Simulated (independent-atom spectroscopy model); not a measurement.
Angle-resolved photoemission from 6.2 nm InP on Si

Model calculation of the angle-resolved photoelectron peak ratio of a uniform film on a substrate, with effective attenuation lengths from TPP-2M inelastic mean free paths (nominal band gaps) corrected for elastic scattering by the single-scattering albedo, Dirac-Hartree-Slater cross sections, magic-angle geometry in the dipole approximation. Angles are from the surface normal. Film InP (4.78 g/cm³) on Si (2.33 g/cm³), photon energy 5414.7 eV, peaks In 2p3/2 (film) and Si 1s (substrate).

Attenuation lengths: 2.99 nm for the film peak in the film, 5.79 nm for the substrate peak in the film and 6.42 nm in the substrate.

The ratio is R = R∞·[1 − exp(−d/(L_f cos θ))]/exp(−d/(L_s cos θ)), with L_f and L_s the first two lengths and R∞ = 1.129 the ratio of the bulk signals, which holds the third.

```tsv
emission angle (°)	film/substrate ratio
0	2.88
10	2.94
20	3.14
30	3.53
40	4.27
45	4.86
50	5.74
55	7.11
```
